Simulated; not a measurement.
A run. Input:

Input:
```yaml
crystal:
  lattice:
    - [3.5458134781, 0.0, 0.0]
    - [0.0, 4.2931785888, 0.0]
    - [0.0, 0.0, 41.0]
  periodic: [true, true, false]
  atoms:
    - { symbol: P, position: [0.0, 0.9315893067, 0.5364246405] }
    - { symbol: P, position: [0.5, 0.5684106933, 0.5364246405] }
    - { symbol: P, position: [0.0, 0.0684106933, 0.4635753595] }
    - { symbol: P, position: [0.5, 0.4315893067, 0.4635753595] }
    - { symbol: S, position: [0.0, 0.9932563755, 0.5875254474] }
    - { symbol: S, position: [0.5, 0.5067436245, 0.5875254474] }
    - { symbol: S, position: [0.0, 0.0067436245, 0.4124745526] }
    - { symbol: S, position: [0.5, 0.4932563755, 0.4124745526] }
kpoints:
  mp_grid: { grid: [18, 14, 1] }
hamiltonian:
  xc: r2scan
  dispersion: d4
  pseudopotentials: { kind: paw }
scf:
  occupations: { method: gaussian, width: 0.05 }
relax:
  f_tol: 0.005
  max_steps: 150
output:
  eigenvalues: true
  stress: true
  write_potential: true
  volumetric_format: []
```

Output (shortened):

```
WARN output.stress: scf.convergence.dr2_threshold = 2.5e-8 eV (the default of a walk held to its f_tol) is looser than the 8e-10 eV advised for a printed …
Pseudopotential: P, paw, valence charge 5
Pseudopotential: S, paw, valence charge 6
Functional definition: r2SCAN
Crystal: 8 atoms, lattice volume = 624.135 Å³
Basis set: ecut = 500 eV, 15819 PW (Γ), exchange–correlation on 108×128×1200 points (64 copies of the dense FFT grid, shifted against one another)
Bands: 30, of which v1, the nominal top of the filled ones, is band 22 counted from 1 (21 counted from 0)
Symmetry: 8 space group operations
Space group: Pmna (ITA 53), of the structure as read, at distance tolerance 8.5e-5 Å
k-points: 80 of 252
SCF iter   1: F=—  HF=-6658.261343 eV  |F-HF|=—  |Δ(HF+E_count)|=         —  Δρ=3.44e-3  dr2=1.19e-1  dr2_τ=5.66e-2  ethr=1.77e-3  ⟨swp⟩=12.2  Hψ=18822  notcnv=0  defer=26
preconditioner: auto → LDOS
SCF iter   2: F=—  HF=-6658.333450 eV  |F-HF|=—  |Δ(HF+E_count)|=   7.21e-2  Δρ=2.04e-3  dr2=1.59e-1  dr2_τ=1.45e-3  ethr=2.70e-4  ⟨swp⟩=4.4  Hψ=6858  notcnv=0  defer=183
SCF iter   3: F=—  HF=-6658.310722 eV  |F-HF|=—  |Δ(HF+E_count)|=   2.27e-2  Δρ=6.76e-4  dr2=1.64e-2  dr2_τ=1.77e-4  ethr=2.70e-4  ⟨swp⟩=3.1  Hψ=4643  notcnv=0  defer=183
SCF iter   4: F=—  HF=-6658.308876 eV  |F-HF|=—  |Δ(HF+E_count)|=   1.85e-3  Δρ=1.69e-4  dr2=3.41e-4  dr2_τ=4.37e-6  ethr=3.74e-5  ⟨swp⟩=2.6  Hψ=3832  notcnv=0  defer=183
SCF iter   5: F=—  HF=-6658.308726 eV  |F-HF|=—  |Δ(HF+E_count)|=   1.50e-4  Δρ=4.62e-5  dr2=4.57e-5  dr2_τ=6.67e-7  ethr=7.74e-7  ⟨swp⟩=3.0  Hψ=5138  notcnv=0  defer=183
SCF iter   6: F=—  HF=-6658.308723 eV  |F-HF|=—  |Δ(HF+E_count)|=   3.20e-6  Δρ=1.36e-5  dr2=1.38e-6  dr2_τ=7.59e-8  ethr=1.04e-7  ⟨swp⟩=2.8  Hψ=4332  notcnv=0  defer=183
SCF iter   7: F=-6658.308724 eV  HF=-6658.308724 eV  |F-HF|=2.34e-7  |Δ(HF+E_count)|=   9.30e-7  Δρ=5.09e-6  dr2=7.67e-8  dr2_τ=4.22e-9  ethr=1.42e-9  ⟨swp⟩=24.5  Hψ=30042  notcnv=0
SCF 1 converged in 7 iterations: F = -6658.308724 eV  dr2 = 7.67e-8
relax step   1: F+E_penalty+E_count = -6658.30872380 eV  Δ(F+E_penalty+E_count) = +0.000e0 eV  max|allowed force component| = 2.948e-1 eV/Å  Δτ_max = 0.0000 Å  (7 SCF iters, dr2 threshold 6.25e-7 eV, accepted)
Crystal: 8 atoms, lattice volume = 624.135 Å³
iter 1 solved again at ethr=1.19e-5 eV; its pass at ethr=3.10e-3 eV (dr2=5.26e-3 eV) is discarded
SCF iter   1: F=—  HF=-6658.307372 eV  |F-HF|=—  |Δ(HF+E_count)|=         —  Δρ=1.17e-3  dr2=5.26e-3  dr2_τ=9.74e-3  ethr=1.19e-5  ⟨swp⟩=3.1  Hψ=11640  notcnv=0  defer=178
preconditioner: auto → LDOS
SCF iter   2: F=—  HF=-6658.320992 eV  |F-HF|=—  |Δ(HF+E_count)|=   1.36e-2  Δρ=3.21e-4  dr2=1.22e-3  dr2_τ=1.66e-5  ethr=1.19e-5  ⟨swp⟩=2.0  Hψ=4447  notcnv=0  defer=178
SCF iter   3: F=—  HF=-6658.320829 eV  |F-HF|=—  |Δ(HF+E_count)|=   1.63e-4  Δρ=1.56e-4  dr2=4.19e-4  dr2_τ=6.14e-6  ethr=2.78e-6  ⟨swp⟩=3.1  Hψ=4655  notcnv=0  defer=178
SCF iter   4: F=—  HF=-6658.320723 eV  |F-HF|=—  |Δ(HF+E_count)|=   1.06e-4  Δρ=3.14e-5  dr2=1.20e-5  dr2_τ=2.39e-7  ethr=9.52e-7  ⟨swp⟩=2.5  Hψ=3893  notcnv=0  defer=178
SCF iter   5: F=-6658.320720 eV  HF=-6658.320721 eV  |F-HF|=1.07e-6  |Δ(HF+E_count)|=   1.99e-6  Δρ=1.30e-5  dr2=2.09e-6  dr2_τ=5.04e-8  ethr=1.23e-8  ⟨swp⟩=26.0  Hψ=32552  notcnv=0
SCF 2 converged in 5 iterations: F = -6658.320720 eV  dr2 = 2.09e-6
  Residual-converged pass: ⟨swp⟩=1.1  Hψ=2724  notcnv=0  max |occ|·‖R‖ = 7.1e-9 eV (tolerance 1.0e-8 eV)  dr2=2.09e-6  dr2_τ=5.04e-8  dr2_onsite=9.52e-9  max |Δocc| = 3.5e-10
relax step   2: F+E_penalty+E_count = -6658.32071965 eV  Δ(F+E_penalty+E_count) = -1.200e-2 eV  max|allowed force component| = 6.563e-2 eV/Å  Δτ_max = 0.0258 Å  (5 SCF iters, dr2 threshold 5.43e-6 eV, accepted)
Crystal: 8 atoms, lattice volume = 624.135 Å³
SCF iter   1: F=—  HF=-6658.317746 eV  |F-HF|=—  |Δ(HF+E_count)|=         —  Δρ=6.00e-4  dr2=1.09e-3  dr2_τ=2.35e-3  ethr=2.92e-5  ⟨swp⟩=4.3  Hψ=7522  notcnv=0  defer=174
preconditioner: auto → LDOS
SCF iter   2: F=—  HF=-6658.321612 eV  |F-HF|=—  |Δ(HF+E_count)|=   3.87e-3  Δρ=9.33e-5  dr2=1.70e-4  dr2_τ=1.04e-6  ethr=2.47e-6  ⟨swp⟩=3.4  Hψ=6264  notcnv=0  defer=175
SCF iter   3: F=—  HF=-6658.321489 eV  |F-HF|=—  |Δ(HF+E_count)|=   1.22e-4  Δρ=7.59e-5  dr2=2.33e-4  dr2_τ=1.25e-6  ethr=3.87e-7  ⟨swp⟩=2.6  Hψ=4207  notcnv=0  defer=175
SCF iter   4: F=—  HF=-6658.321458 eV  |F-HF|=—  |Δ(HF+E_count)|=   3.08e-5  Δρ=2.45e-5  dr2=1.48e-5  dr2_τ=6.26e-8  ethr=3.87e-7  ⟨swp⟩=2.2  Hψ=3111  notcnv=0  defer=175
SCF iter   5: F=—  HF=-6658.321455 eV  |F-HF|=—  |Δ(HF+E_count)|=   3.23e-6  Δρ=5.65e-6  dr2=1.36e-6  dr2_τ=5.67e-9  ethr=3.36e-8  ⟨swp⟩=2.6  Hψ=4440  notcnv=0  defer=175
SCF iter   6: F=-6658.321455 eV  HF=-6658.321455 eV  |F-HF|=2.73e-10  |Δ(HF+E_count)|=   7.91e-8  Δρ=1.09e-6  dr2=1.49e-8  dr2_τ=3.44e-10  ethr=6.12e-10  ⟨swp⟩=22.7  Hψ=27862  notcnv=0
SCF 3 converged in 6 iterations: F = -6658.321455 eV  dr2 = 1.49e-8
relax step   3: F+E_penalty+E_count = -6658.32145516 eV  Δ(F+E_penalty+E_count) = -7.355e-4 eV  max|allowed force component| = 1.360e-2 eV/Å  Δτ_max = 0.0130 Å  (6 SCF iters, dr2 threshold 2.69e-7 eV, accepted)
Crystal: 8 atoms, lattice volume = 624.135 Å³
SCF iter   1: F=—  HF=-6658.321195 eV  |F-HF|=—  |Δ(HF+E_count)|=         —  Δρ=2.36e-4  dr2=1.80e-4  dr2_τ=3.60e-4  ethr=3.68e-6  ⟨swp⟩=3.6  Hψ=7220  notcnv=0  defer=174
preconditioner: auto → LDOS
SCF iter   2: F=—  HF=-6658.321730 eV  |F-HF|=—  |Δ(HF+E_count)|=   5.35e-4  Δρ=4.07e-5  dr2=5.20e-5  dr2_τ=3.46e-7  ethr=4.09e-7  ⟨swp⟩=3.3  Hψ=5863  notcnv=0  defer=174
SCF iter   3: F=—  HF=-6658.321730 eV  |F-HF|=—  |Δ(HF+E_count)|=   1.43e-7  Δρ=3.27e-5  dr2=4.90e-5  dr2_τ=2.96e-7  ethr=1.18e-7  ⟨swp⟩=2.5  Hψ=3959  notcnv=0  defer=174
SCF iter   4: F=—  HF=-6658.321724 eV  |F-HF|=—  |Δ(HF+E_count)|=   6.23e-6  Δρ=1.28e-5  dr2=6.13e-6  dr2_τ=5.72e-9  ethr=1.11e-7  ⟨swp⟩=1.9  Hψ=2763  notcnv=0  defer=174
SCF iter   5: F=—  HF=-6658.321592 eV  |F-HF|=—  |Δ(HF+E_count)|=   1.33e-4  Δρ=2.01e-6  dr2=1.16e-7  dr2_τ=2.36e-10  ethr=1.39e-8  ⟨swp⟩=2.4  Hψ=3644  notcnv=0  defer=174
SCF iter   6: F=-6658.321592 eV  HF=-6658.321592 eV  |F-HF|=9.37e-11  |Δ(HF+E_count)|=   1.92e-8  Δρ=4.44e-7  dr2=1.69e-9  dr2_τ=5.96e-11  ethr=5.68e-11  ⟨swp⟩=20.4  Hψ=25944  notcnv=0
SCF 4 converged in 6 iterations: F = -6658.321592 eV  dr2 = 1.69e-9
relax step   4: F+E_penalty+E_count = -6658.32159158 eV  Δ(F+E_penalty+E_count) = -1.364e-4 eV  max|allowed force component| = 4.705e-3 eV/Å  Δτ_max = 0.0051 Å  (6 SCF iters, accepted)
Crystal: 8 atoms, lattice volume = 624.135 Å³
iter 1 solved again at ethr=3.87e-12 eV; its pass at ethr=3.10e-3 eV (dr2=1.70e-9 eV) is discarded
SCF iter   1: F=—  HF=-6658.321592 eV  |F-HF|=—  |Δ(HF+E_count)|=         —  Δρ=4.44e-7  dr2=1.69e-9  dr2_τ=5.97e-11  ethr=3.87e-12  ⟨swp⟩=2.6  Hψ=10618  notcnv=0
preconditioner: auto → LDOS
SCF iter   2: F=-6658.321592 eV  HF=-6658.321592 eV  |F-HF|=3.52e-9  |Δ(HF+E_count)|=  7.17e-10  Δρ=3.30e-7  dr2=4.46e-9  dr2_τ=2.16e-11  ethr=3.84e-12  ⟨swp⟩=11.0  Hψ=18510  notcnv=0
SCF 5 converged in 2 iterations: F = -6658.321592 eV  dr2 = 4.46e-9
WARN: The output density's exchange-correlation potential varies sharply where the density is thin …
the relaxation is at rest under the 8 symmetry operations that the run kept from its start: a minimum is not shown …
SCF converged after 2 iterations
Free energy (F): -6658.321592 eV
Harris-Foulkes:  -6658.321592 eV  (|F-HF|=3.52e-9)
Internal energy: -6658.319060 eV  (E = F + TS)
E sigma→0 (E₀):  -6658.320326 eV
Entropy (-TS):   -0.002531 eV (-0.316 meV/atom)
Fermi energy:    -4.711171 eV
--- Per-component energies (eV) ---
  E_band       = -505.943807
  E_kinetic    = 695.022089
  E_local      = -80327.079468  (includes V_loc(G=0)·N_el)
  E_nonlocal   = 247.949644
  E_hartree    = 39764.593204
  E_xc         = -593.085025
  E_vxc        = -630.656946  (∫ρ·V_xc dr)
  E_paw        = -4740.161224  (= ΣΔE_a)
  E_vpaw       = -51.187272  (= ΣTr[D̂ρ^β])
  E_aug_tail   = 0.000006  (compensation charges beyond the density's cutoff)
  E_vtau       = 30.812473  (kinetic-family band-sum trace: ∫τ·v_τ [+ j·A + Jᵃ·Aᵃ] dr)
  E_ewald      = 38296.103805
  E_disp       = -0.859657  (pairwise vdW)
  E_core_change = -0.802436  (= ΣΔE_core)
  E_smearing   = -0.002531  (= −TS)
  E_closure    = 0.000000  (closes the sum)
  Σ components = -6658.321592   (vs F -6658.321592, Δ=0.00e0)
  [band-id]    e_kinetic+e_local+e_nonlocal+2·e_hartree+e_vxc+e_vpaw+e_augmentation_tail+e_vtau = -505.953065   (vs E_band -505.943807, Δ=-9.26e-3)
--- Forces (eV/Å), atoms counted from 1 ---
  atom   1  P      0.00000000    -0.00153671     0.00441152
  atom   2  P      0.00000000     0.00153671     0.00441152
  atom   3  P      0.00000000     0.00153671    -0.00441152
  atom   4  P      0.00000000    -0.00153671    -0.00441152
  atom   5  S      0.00000000     0.00471727    -0.00174095
  atom   6  S      0.00000000    -0.00471727    -0.00174095
  atom   7  S      0.00000000    -0.00471727     0.00174095
  atom   8  S      0.00000000     0.00471727     0.00174095
  max |Σ_I F_I| component: 1.60e-16 eV/Å
--- 2D stress c σ (N/m, compression-positive) ---
       -3.522275       0.000000       0.000000
        0.000000      -2.856215       0.000000
        0.000000       0.000000       0.000000
  P = ½ c Tr σ = -3.1892 N/m
--- Band table (eV; the first three rows and the last of 80) ---
  k-point 0: bands = ["-21.5951", "-21.5243", "-17.7147", "-17.4597", "-17.4410", "-17.1526", "-11.6489", "-11.3779", "-11.1088", "-10.6429", "-10.5557", "-10.3095", "-9.4173", "-9.2940", "-7.4255", "-7.3448", "-6.9630", "-6.7622", "-6.4776", "-5.8978", …
  k-point 1: bands = ["-21.5675", "-21.4971", "-17.7473", "-17.5850", "-17.4560", "-17.0792", "-11.8051", "-11.3565", "-11.2267", "-10.5588", "-10.4729", "-10.2231", "-9.3909", "-9.2683", "-7.4961", "-7.2467", "-6.8276", "-6.7416", "-6.4664", "-5.9018", …
  k-point 2: bands = ["-21.4857", "-21.4167", "-17.9023", "-17.8508", "-17.4292", "-16.9569", "-12.1671", "-11.6028", "-11.2191", "-10.3504", "-10.2363", "-10.0158", "-9.3135", "-9.1931", "-7.6574", "-7.0511", "-6.6823", "-6.4885", "-6.4367", "-5.8682", …
  k-point 79: bands = ["-19.3974", "-19.3974", "-19.3610", "-19.3610", "-15.0297", "-15.0297", "-14.6611", "-14.6611", "-11.5613", "-11.5613", "-11.4932", "-11.4932", "-9.5880", "-9.5880", "-9.4848", "-9.4848", "-8.2879", "-8.2879", "-7.1097", "-7.1097", …
--- Relaxed structure (4 steps of the walk, 4 accepted, 0 SCFs on fresh bases) ---
  F+E_penalty+E_count = -6658.32159158 eV   max|allowed force component| = 4.705e-3 eV/Å
  cell:  # Å, volume = 624.1352 Å³
    - [3.5458134781, 0.0, 0.0]
    - [0.0, 4.2931785888, 0.0]
    - [0.0, 0.0, 41.0]
  atoms:
    - { symbol: P, position: [0.0, 0.9274563714796005, 0.536788958741792] }
    - { symbol: P, position: [0.49999999999999994, 0.5725436285203994, 0.536788958741792] }
    - { symbol: P, position: [0.0, 0.07254362852039938, 0.463211041258208] }
    - { symbol: P, position: [0.49999999999999994, 0.4274563714796006, 0.463211041258208] }
    - { symbol: S, position: [0.0, 0.9910660009405454, 0.5878519845564217] }
    - { symbol: S, position: [0.49999999999999994, 0.5089339990594542, 0.5878519845564217] }
    - { symbol: S, position: [0.0, 0.00893399905945445, 0.41214801544357815] }
    - { symbol: S, position: [0.49999999999999994, 0.49106600094054564, 0.41214801544357815] }
```

Cost: roughly 14 core-minutes on shared cores.

This run is a variant of the relaxed cell: strain +2 % along x, +2 % along y, atoms relaxed.

The layer was typed in or built on a layer type; whether it exists free-standing was not checked. The strained cell keeps its size and symmetry.

Potentials: the later of the program's two PAW sets.

The program is a plane-wave DFT code.
